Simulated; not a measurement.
A plane-wave DFT run (scalar-relativistic PAW potentials unless the input names others): input and command.

```yaml
crystal:
  lattice:
    - [-2.6019605127, 2.6019605127, 4.7700875444]
    - [2.6019605127, -2.6019605127, 4.7700875444]
    - [2.6019605127, 2.6019605127, -4.7700875444]
  atoms:
    - { symbol: Ta, position: [0.1962689917, 0.1962689917, 0.0] }
    - { symbol: Ta, position: [0.8037310083, 0.8037310083, 0.0] }
    - { symbol: O, position: [0.0, 0.0, 0.0] }
    - { symbol: O, position: [0.5, 0.0, 0.0] }
    - { symbol: O, position: [0.0, 0.5, 0.0] }
    - { symbol: O, position: [0.0, 0.0, 0.5] }
    - { symbol: O, position: [0.5, 0.5, 0.5] }
basis:
  ecutwfc: 420
kpoints:
  mp_grid: { grid: [6, 6, 6], shift: [0.5, 0.5, 0.5] }
hamiltonian:
  xc: lda
scf:
  occupations: { method: gaussian, width: 0.05 }
  initial_density: { chi_scale: 0.0 }
  mixing: { preconditioner: ldos }
output:
  forces: true
  eigenvalues: true
  stress: true
```

```bash
dft run input.yaml --threads 2 --pin off --max-ram 5120MiB --backend cpu --events-out ev --progress --plain --runs-dir out
```

Abridged log:
```
Basis set: ecut = 420 eV, 2519 PW (Γ)
Bands: 35, of which v1, the nominal top of the filled ones, is band 28 counted from 1 (27 counted from 0)
Symmetry: 16 space group operations
k-points: 28 of 216
SCF iter   1: F=—  HF=-22158.239342 eV  |F-HF|=—  |Δ(HF+E_count)|=         —  Δρ=1.66e-1  dr2=3.71e1  ethr=3.10e-3  ⟨swp⟩=5.4  Hψ=4027  notcnv=0  defer=2
SCF iter   2: F=—  HF=-22225.227423 eV  |F-HF|=—  |Δ(HF+E_count)|=    6.70e1  Δρ=5.50e-1  dr2=4.29e2  ethr=3.10e-3  ⟨swp⟩=6.3  Hψ=3770  notcnv=0  defer=55  recentre
SCF iter   3: F=—  HF=-22148.923522 eV  |F-HF|=—  |Δ(HF+E_count)|=    7.63e1  Δρ=5.15e-2  dr2=4.55e0  ethr=3.10e-3  ⟨swp⟩=4.7  Hψ=3217  notcnv=0  defer=49
SCF iter   4: F=—  HF=-22147.716182 eV  |F-HF|=—  |Δ(HF+E_count)|=    1.21e0  Δρ=1.20e-2  dr2=2.38e-1  ethr=3.10e-3  ⟨swp⟩=3.0  Hψ=1769  notcnv=0  defer=45
automatic band count: iteration 4 solves 34 bands in place of 35: the levels show a gap, and the empty bands left out lie too high to hold charge; the band table lists the bands solved (type scf.n_extra_bands for more)
SCF iter   5: F=—  HF=-22147.651002 eV  |F-HF|=—  |Δ(HF+E_count)|=   6.52e-2  Δρ=2.15e-3  dr2=5.38e-3  ethr=4.25e-4  ⟨swp⟩=3.0  Hψ=1722  notcnv=0  defer=28
automatic band count: iteration 5 solves 33 bands in place of 34: the levels show a gap, and the empty bands left out lie too high to hold charge; the band table lists the bands solved (type scf.n_extra_bands for more)
SCF iter   6: F=—  HF=-22147.652056 eV  |F-HF|=—  |Δ(HF+E_count)|=   1.05e-3  Δρ=2.63e-3  dr2=8.48e-3  ethr=9.61e-6  ⟨swp⟩=3.0  Hψ=1658  notcnv=0
automatic band count: iteration 6 solves 32 bands in place of 33: the levels show a gap, and the empty bands left out lie too high to hold charge; the band table lists the bands solved (type scf.n_extra_bands for more)
SCF iter   7: F=—  HF=-22147.650130 eV  |F-HF|=—  |Δ(HF+E_count)|=   1.93e-3  Δρ=1.69e-4  dr2=4.77e-5  ethr=9.61e-6  ⟨swp⟩=2.0  Hψ=1453  notcnv=0
SCF iter   8: F=—  HF=-22147.650316 eV  |F-HF|=—  |Δ(HF+E_count)|=   1.86e-4  Δρ=4.89e-5  dr2=4.38e-6  ethr=8.53e-8  ⟨swp⟩=2.6  Hψ=1777  notcnv=0
SCF iter   9: F=—  HF=-22147.650315 eV  |F-HF|=—  |Δ(HF+E_count)|=   1.37e-6  Δρ=9.90e-6  dr2=1.82e-7  ethr=7.83e-9  ⟨swp⟩=2.3  Hψ=1416  notcnv=0
SCF iter  10: F=-22147.650314 eV  HF=-22147.650314 eV  |F-HF|=3.80e-9  |Δ(HF+E_count)|=   5.22e-8  Δρ=1.86e-6  dr2=4.14e-9  ethr=1.79e-10  ⟨swp⟩=6.5  Hψ=3996  notcnv=0
SCF 1 converged in 10 iterations: F = -22147.650314 eV  dr2 = 4.14e-9
SCF converged after 10 iterations
Free energy (F): -22147.650314 eV
Harris-Foulkes:  -22147.650314 eV  (|F-HF|=3.80e-9)
Internal energy: -22147.650314 eV  (E = F + TS)
E sigma→0 (E₀):  -22147.650314 eV
Fermi energy:    5.046875 eV
--- Forces (eV/Å), atoms counted from 1 ---
  atom   1  Ta     0.00000000     0.00000000    -0.00000442
  atom   2  Ta     0.00000000     0.00000000     0.00000442
  atom   3  O      0.00000000     0.00000000     0.00000000
  atom   4  O      0.00000000     0.00000000     0.00000000
  atom   5  O      0.00000000     0.00000000     0.00000000
  atom   6  O      0.00000000     0.00000000     0.00000000
  atom   7  O      0.00000000     0.00000000     0.00000000
--- Stress (GPa, compression-positive) ---
       -0.005499       0.000000       0.000000
        0.000000      -0.005499       0.000000
        0.000000       0.000000      -0.004868
  P = ⅓ Tr σ = -0.0053 GPa (-0.053 kbar)
```

Apart from outputs and empty bands, the input differs from a reference run on usual settings in kpoints.mp_grid.shift: not typed → [0.5, 0.5, 0.5]; scf.initial_density.chi_scale: not typed → 0.0; scf.mixing.preconditioner: not typed → "ldos". The reference, at the same geometry, gave pressure -0.01 GPa, largest force 0.000 eV/Å, gap on the mesh 1.59 eV. This run converged in 10 SCF iterations (reference: 9) with an energy at zero smearing 0.07 meV/atom above the reference's, pressure -0.01 GPa, largest force 0.000 eV/Å, gap on the mesh 1.60 eV.

Time: 4.5 s on 2 threads of Arm Neoverse V1, with other jobs on the host, peak memory 0.41 GiB.